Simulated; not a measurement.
Formation energy of WC-type PaS

The computed numbers are results of PBE, scalar-relativistic (collinear spin) in a plane-wave PAW code at 420 eV, Γ-centred 12×12×10 mesh, 0.05 eV Gaussian smearing; PAW files: the program's generated set soft_2.

This is a trial structure: such lanthanide and actinide compounds mostly take the rock-salt structure.

Symmetry: P-6m2, No. 187, hexagonal system. Conventional cell: a = 3.600 Å, b = 3.600 Å, c = 3.831 Å, α = 90.00°, β = 90.00°, γ = 120.00°. Around Pa (site symmetry -6m2) lie 6 S at 2.83 Å. S (site symmetry -6m2) is surrounded by 6 Pa at 2.83 Å. (Neighbours are counted to 15 % beyond the shortest distance.)

The elements were computed in their standard states with the same datasets, cutoff and functional (metals past bismuth relaxed, though not below 94.5 % of their measured volumes, the rest of the way estimated from pressure and bulk modulus). Total energies depend on the potentials used, so only differences within one code and one set of settings carry meaning.

Energy of the relaxed cell (2 atoms, smearing extrapolated to zero): -14552.532 eV. Elements, in eV/atom: Pa -13647.811, S -902.059.

Task: What is the formation energy?

Result: [-14552.532 − (1 × -13647.811 + 1 × -902.059)] / 2 = -1.33 eV/atom, or -128 kJ per mole of atoms.

The value is for 0 K, without zero-point energy. Uncorrected semilocal values for oxides, chalcogenides and halides often miss by tenths of an eV an atom. A negative value shows stability against the elements alone, not against other compounds or structures.

The equation of state has an unusual shape (B0′ outside 2.8 to 7.5), so B0 is less sure. These numbers lack spin–orbit coupling. The run wasn't fully tested for a lower electronic state.

Run times: 8 of the runs behind this (inputs of 2 atoms) took 39 to 55 s of wall time each (median 49 s), on 2 threads of Arm Neoverse V1. Launch command: `dft run input.yaml --threads 2 --pin off --max-ram 3072MiB --backend cpu --events-out ev --progress --plain --runs-dir out`. The hosts were shared with other jobs. The program was a development build.
